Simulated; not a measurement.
A scan (energy against volume; even scaling of the relaxed cell, symmetry kept) gave these values. All values below come from PBEsol (plane waves to 420 eV, PAW, scalar-relativistic).

| Item | Value |
|---|---|
| Bulk modulus B₀ (third-order Birch-Murnaghan fit) | 42.9 GPa |
| Pressure derivative B₀′ (fit) | 4.8 |
| Equilibrium volume of the fit | 25.70 Å³/atom |

Of these crystals, all scanned alike, which one is it?
(A) AlAs (zinc blende)
(B) Ag (fcc, Cu type)
(C) CaHg (CsCl type)
(D) MgO (rock salt)

C, CaHg (CsCl type). The others have, for the bulk modulus: Ag 119 GPa, AlAs 71.9 GPa, MgO 157 GPa

All were relaxed with their symmetry unable to fall. Spin-orbit coupling is left out. This structure of CaHg comes from the Materials Project and wasn't matched to a measured cell, so whether it has been observed is unchecked.

(Under strain, the slope of the energy per volume gives the stress and its curvature an elastic modulus.)
